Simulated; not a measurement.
A scan (energy over volume and axial ratio; atoms clamped) gave these values. Computed with PBEsol (plane waves to 420 eV, PAW, scalar-relativistic).

| Item | Result |
|---|---|
| Modulus against c/a change at fixed volume, (3/4V)·∂²E/∂(ln c/a)² (fit, atoms clamped) | 110 GPa |

Task: Of these crystals, all scanned alike, which one is it?
(A) TiH₂ (space group I4/mmm)
(B) LiGaIr (space group P6_3/mmc)
(C) LiHfSe₂ (space group P-3m1)
(D) SiC (wurtzite)

Result: B, LiGaIr (space group P6_3/mmc). The others have, for the modulus against c/a change at fixed volume, (3/4V)·∂²E/∂(ln c/a)²: SiC 278 GPa, LiHfSe2 43 GPa, TiH2 27 GPa

All were relaxed with their symmetry unable to fall. LiGaIr is run without spin polarisation. LiHfSe2 is run without spin polarisation. Spin-orbit coupling is left out. This is one of several known forms of TiH2; the measured ambient cells at hand have space group No. 225. This structure of LiGaIr comes from the Materials Project and wasn't matched to a measured cell, so whether it has been observed is unchecked. This structure of LiHfSe2 comes from the Materials Project and wasn't matched to a measured cell, so whether it has been observed is unchecked. TiH2 is run without spin polarisation. With partly filled bands, the response to shear is sensitive to the k mesh, so small differences along c/a are uncertain.

(Under strain, the slope of the energy per volume gives the stress and its curvature an elastic modulus.)
